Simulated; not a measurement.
AlMo$_{2}$C:
```xyz
8
Lattice="2.9965 0.0000 0.0000 -1.4983 2.5950 0.0000 0.0000 0.0000 13.3995" Properties=species:S:1:pos:R:3 pbc="T T T"
Al     1.4983     0.8650     3.3499
Al     0.0000     1.7300    10.0496
Mo     1.4983     0.8650    12.2065
Mo     0.0000     1.7300     1.1930
Mo     0.0000     1.7300     5.5067
Mo     1.4983     0.8650     7.8927
C      0.0000     0.0000     0.0000
C      0.0000     0.0000     6.6997
```

Relaxed with PBEsol. Special points in fractions of this cell's reciprocal vectors: Γ (0.000, 0.000, 0.000); M (0.500, 0.000, 0.000); K (0.333, 0.333, 0.000); A (0.000, 0.000, 0.500); L (0.500, 0.000, 0.500); H (0.333, 0.333, 0.500).

List the band energies nearest the Fermi level at these points for DFT-PBEsol with spin–orbit coupling with PAW potentials.

In eV from the Fermi level; about four levels below and three above (degenerate sets whole), none deeper than 8.9 eV; points with the same levels are listed once.

| k | below | above |
|---|---|---|
| Γ | -0.20 -0.20 -0.13 -0.13 | 0.78 0.78 0.78 0.78 |
| M | -2.15 -2.15 -2.10 -2.10 | 0.15 0.15 0.36 0.36 |
| K | -2.33 -2.33 -1.47 -1.47 | 0.39 0.39 0.48 0.48 |
| A | -0.18 -0.18 -0.18 -0.18 | 0.83 0.83 0.83 0.83 0.83 0.83 0.83 0.83 |
| L | -2.11 -2.11 -2.11 -2.11 | 0.46 0.46 0.46 0.46 |
| H | -2.01 -2.01 -1.97 -1.97 | 0.31 0.31 0.35 0.35 |

Space group P6_3/mmc. The start of the workflow was typed in or built on a structure type; neither database checked (COD, Materials Project) lists it. Whether it is the stable phase at ambient conditions was not checked. The PBEsol relaxation kept the symmetry of its start; its stability against distortions is not shown here. The run is not spin-polarised.

Potentials: the earlier of the program's two PAW sets. The files were generated under PBE; for other functionals the program regenerates the frozen cores, and for LDA and PBEsol the local potential too.
